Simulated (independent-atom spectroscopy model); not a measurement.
# HfTl₂PbS₄: microprobe k-ratios

Material: HfTl₂PbS₄, density 7.604 g/cm³ (from a cell in the Crystallography Open Database). k-ratios are calculated against notional pure-element standards by Monte Carlo with 8000 tracks; absorption is included, secondary fluorescence is not, and H to Be give no line.

Beam 5 keV at normal incidence, take-off angle 40°.

| line | mass share (%) | k-ratio | k / mass fraction | escaping fraction | mean depth (nm) |
| --- | --- | --- | --- | --- | --- |
| Hf Mα | 19.3 | 0.180 | 0.93 | 0.93 | 40 |
| Tl Mα | 44.3 | 0.393 | 0.89 | 0.95 | 35 |
| Pb Mα | 22.5 | 0.198 | 0.88 | 0.95 | 34 |
| S Kα | 13.9 | 0.214 | 1.54 | 0.95 | 34 |

Run: 0.17 s of CPU time on 1 thread of Intel(R) Xeon(R) Processor @ 2.60GHz (shared host), peak memory 0.87 GiB. The time includes the standards where they had not yet been cached.
